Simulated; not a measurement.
Values for one crystal, relaxed and computed with an electronic-structure code at the PBEsol level (PAW); other levels are named.

| Item | Result |
|---|---|
| Volume per atom | 8.19 Å³ |
| Electronic character | metallic (no gap) |
| Pressure derivative B′ | 3.5 |
| Zone-centre stability | no imaginary mode at Γ |
| Elastic constants (relaxed ions, GPa) | C11 = 113, C12 = 218, C44 = -72.9 |
| Highest zone-centre frequency | 574 cm^-1 |
| Mechanical stability | unstable (C has a negative eigenvalue) |

Which of these materials gives this?
(A) Te, diamond
(B) B, diamond
(C) Ge, P6_3/mmc (Ge on 4f)
(D) Ge, diamond

B, B, diamond

Space group Fd-3m (diamond). The start of the workflow was typed in or built on a structure type; neither database checked (COD, Materials Project) lists it. It is not the phase usual at ambient conditions (space group No. 166). The cell was relaxed with PBEsol under the symmetry of its start. As this level gives no gap, shear constants depend on the k-mesh and smearing (Fermi–Dirac, 0.1 eV here). As this level gives no gap, phonon frequencies hold no LO–TO term and depend on the k-mesh and smearing (Fermi–Dirac, 0.1 eV here).

Potentials: the earlier of the program's two PAW sets. The files were generated under PBE; for other functionals the program regenerates the frozen cores, and for LDA and PBEsol the local potential too.
